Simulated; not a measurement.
As:
```xyz
2
Lattice="1.8800 1.0854 3.3289 -1.8800 1.0854 3.3289 0.0000 -2.1708 3.3289" Properties=species:S:1:pos:R:3 pbc="T T T"
As     0.0000     0.0000     2.3023
As     0.0000     0.0000     7.6844
```

Relaxed with LDA. Special points in fractions of this cell's reciprocal vectors: Γ (0.000, 0.000, 0.000); T (0.500, 0.500, 0.500); H2 (0.762, 0.238, 0.500); H0 (0.500, -0.238, 0.238); L (0.500, 0.000, 0.000); S0 (0.369, -0.369, 0.000); S2 (0.631, 0.000, 0.369); F (0.500, 0.000, 0.500).

Question: List the band energies nearest the Fermi level at these points for plane-wave PAW LDA.

Answer: In eV from the Fermi level; about four levels below and three above (degenerate sets whole), none deeper than 8.9 eV; points with the same levels are listed once.

```json
[
 {"k": "Γ", "below": "-5.60 -2.44 -2.15 -2.15", "above": "2.12 3.13 3.13"},
 {"k": "T", "below": "-1.78 -1.78 -0.72", "above": "0.28 0.28 1.52"},
 {"k": "H2", "below": "-6.16 -5.89 -1.07", "above": "0.96 5.46 5.56"},
 {"k": "L", "below": "-2.63 -2.43 -0.38 -0.33", "above": "0.20 0.81 9.46"},
 {"k": "S0", "below": "-6.52 -3.81 -3.63", "above": "3.31 3.70 5.10"},
 {"k": "F", "below": "-6.52 -4.49 -4.42", "above": "1.51 5.77 6.75"}
]
```

Space group R-3m (A7 (α-As type)). The LDA relaxation kept the symmetry of its start. Spin–orbit coupling is left out wherever it is not named.

Potentials: the earlier of the program's two PAW sets. The files were generated under PBE; for other functionals the program regenerates the frozen cores, and for LDA and PBEsol the local potential too.
